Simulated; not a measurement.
Sb2S3:
```
Sb2S3
1.0
   11.52795     0.00000     0.00000
    0.00000     3.83929     0.00000
    0.00000     0.00000    11.24833
Sb S
8 12
Direct
  0.46974   0.25000   0.32646
  0.03026   0.75000   0.82646
  0.96974   0.25000   0.17354
  0.53026   0.75000   0.67354
  0.35347   0.75000   0.03454
  0.14653   0.25000   0.53454
  0.85347   0.75000   0.46546
  0.64653   0.25000   0.96546
  0.29627   0.25000   0.19005
  0.20373   0.75000   0.69005
  0.79627   0.25000   0.30995
  0.70373   0.75000   0.80995
  0.54932   0.75000   0.12185
  0.95068   0.25000   0.62185
  0.04932   0.75000   0.37815
  0.45068   0.25000   0.87815
  0.37599   0.75000   0.43882
  0.12401   0.25000   0.93882
  0.87599   0.75000   0.06118
  0.62401   0.25000   0.56118
```

Relaxed with r²SCAN+D4. Independent-particle spectrum: no excitons, no local fields, no scissors shift; 0.1 eV broadening; ε₁ of the summed bands alone.

Question: Tabulate the dielectric function from r²SCAN+D4 (plane waves, PAW).

Answer: 

```csv
E (eV),ε₁ xx,ε₂ xx,ε₁ yy,ε₂ yy,ε₁ zz,ε₂ zz
0.0,9.44,0.00,13.57,0.00,12.89,0.00
0.3,9.49,0.00,13.67,0.00,12.98,0.00
0.6,9.66,0.00,14.00,0.00,13.30,0.00
0.9,9.97,0.00,14.60,0.00,13.88,0.00
1.2,10.50,0.00,15.59,0.00,14.89,0.00
1.5,11.59,0.03,17.30,0.00,17.04,0.04
1.8,12.32,1.75,20.65,0.99,18.68,3.75
2.1,14.04,2.10,25.31,3.88,20.17,4.95
2.4,13.38,5.55,27.63,12.88,21.63,10.63
2.7,12.35,6.26,24.20,22.56,18.83,13.68
3.0,12.33,8.12,12.93,33.19,18.69,17.38
3.3,11.92,8.90,-0.70,24.09,13.55,23.98
3.6,11.34,11.92,1.17,18.95,5.60,25.40
3.9,6.95,13.03,-3.68,16.79,0.27,23.13
4.2,5.47,12.16,-3.86,13.91,-6.42,18.46
4.5,3.18,11.72,-3.41,10.67,-5.53,12.64
4.8,1.84,10.66,-3.01,10.23,-6.01,11.03
5.1,2.09,9.50,-4.03,9.02,-5.36,8.40
5.4,1.20,10.27,-4.03,7.55,-5.07,7.03
5.7,-0.58,10.26,-3.43,6.19,-4.79,5.68
6.0,-1.54,7.43,-3.64,4.80,-3.89,3.72
6.3,-1.36,6.58,-2.14,4.46,-2.90,3.52
6.6,-1.26,6.16,-2.06,4.41,-2.07,3.02
6.9,-1.43,5.46,-1.45,3.79,-1.53,3.04
7.2,-0.97,4.37,-1.27,4.04,-0.89,2.82
7.5,-0.03,5.01,-1.56,4.09,-0.35,3.11
7.8,-0.90,4.80,-1.22,3.74,-0.57,3.24
8.1,-0.34,4.12,-1.24,4.07,-0.31,3.38
8.4,-0.43,4.16,-1.36,3.12,-0.48,3.38
8.7,-0.03,4.70,-0.34,3.45,-0.18,3.45
9.0,-0.47,4.55,-1.09,4.21,-0.46,3.79
9.3,-0.88,4.75,-1.76,3.48,-0.95,3.53
9.6,-1.29,4.58,-1.61,3.01,-0.85,3.11
9.9,-1.56,4.05,-1.58,3.15,-0.68,3.33
10.2,-2.01,3.91,-1.89,2.69,-1.02,3.38
10.5,-2.04,3.58,-1.80,2.26,-1.33,3.37
10.8,-2.07,3.03,-1.57,2.08,-1.68,3.03
11.1,-1.98,2.81,-1.47,1.91,-1.87,2.58
11.4,-2.19,2.46,-1.43,1.86,-1.79,2.24
11.7,-2.13,2.10,-1.42,1.66,-1.82,1.90
12.0,-2.01,1.66,-1.36,1.57,-1.65,1.59
```

Question: From ε at 3.1 eV (xx: 11.69 + 8.17i), find n, k, the normal reflectivity and the absorption coefficient.

Answer: n = 3.60, k = 1.134, R = 36 %, α = 2kE/ħc = 360000 cm⁻¹.

With all bands, ε∞ without local fields is 9.52 (xx), 13.6 (yy), 13.0 (zz).

Space group Pnma. The cell was relaxed with r²SCAN+D4 under the symmetry of its start. Spin–orbit coupling is left out wherever it is not named.

Potentials: the later of the program's two PAW sets.
